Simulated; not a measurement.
BeS (wurtzite, P6_3mc) at seven volumes, DFT-r²SCAN with PAW potentials, shape and atoms relaxed at each. One row is withheld.

```tsv
V (Å³/atom)	P (GPa)	gap on the k-mesh (eV)
13.153	?	?
13.587	6.75	3.85
14.020	3.13	3.97
14.454	0.00	4.09
14.888	-2.72	4.19
15.321	-5.07	4.29
15.755	-7.11	4.38
```

Q: Fit the shown pressures and predict the withheld one.

A: P = (3/2)B₀(x^(7/2) − x^(5/2))[1 + (3/4)(B′ − 4)(x − 1)] with x = (V₀/V)^(2/3). Least squares on the six rows gives V₀ = 14.454 Å³/atom, B₀ = 97.1 GPa, B′ = 3.79. At V = 13.153, x = 1.0649 and P = 10.95 GPa. The run itself gave 10.92 GPa.

Q: Do the same for the gap.

A: A parabola in y = ln(V/V₀) gives E_g = 4.09 + (3.7)y + (-3)y² eV; at y = -0.0943 that is 3.72 eV. The run gave 3.70 eV.

The start of the workflow was typed in or built on a structure type; neither database checked (COD, Materials Project) lists it. COD files the formula under space group No. 216, so this cell is another polymorph or a model. Whether it is the stable phase at ambient conditions was not checked. Symmetry was held in the r²SCAN relaxation; its stability against distortions is not shown here.

Potentials: the later of the program's two PAW sets.
